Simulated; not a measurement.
# SbSe2 and its competing phases

Level of theory: DFT PBE, scalar-relativistic, plane waves, PAW. All cells share a 420 eV cutoff and Γ-centred k meshes spaced at most about 0.3 Å⁻¹ (about 0.25 or finer for metals, 2π included). No spin polarisation.

The zero of energy is the elements' standard structures at the same level; no fitted shifts are applied.

These are static total energies at zero pressure. Weakly bound directions are ill-defined at this level, which has no dispersion term (Sb2Se3 Pnma). Spin–orbit coupling, which can matter for Sb, is left out. In SbSe2 P4/mmm an odd number of electrons in the primitive cell allows no gap without spin; a larger cell or a magnetic state could open one. The reference form of Se is held partly by dispersion forces, which this level lacks.

The competitors are the elements and 2 reference phases of this chemical system (from databases or known types: Sb2Se3, SbSe), relaxed at the same level; other known phases may be missing.

The candidate was reached from: Ga2Cu type (P4/mmm).

```
Sb Se
1.0
     3.80314    0.00000    0.00000
     0.00000    3.80314    0.00000
     0.00000    0.00000    5.67007
Sb Se
1 2
Cartesian
  0.0000 0.0000 0.0000
  1.9016 1.9016 1.4570
  1.9016 1.9016 4.2131
```

The lowest competing mixture at this composition:

```json
{"phase": "Se", "space group": "-", "source": "element", "share of atoms": "0.1667", "ΔE_f (eV/atom)": "0.000"}
{"phase": "Sb2Se3", "space group": "Pnma (No. 62)", "source": "Materials Project", "share of atoms": "0.8333", "ΔE_f (eV/atom)": "-0.263"}
```

Q: What are the hull's energy here, the candidate's formation energy and its margin?

A: The hull lies at -0.219 eV/atom, the weighted sum of the last column. The candidate has 0.067 eV/atom, which is 0.29 eV/atom above it. The candidate matches no cell in the subsets of the Crystallography Open Database and the Materials Project at hand. The margin is far too high for a likely synthesis.
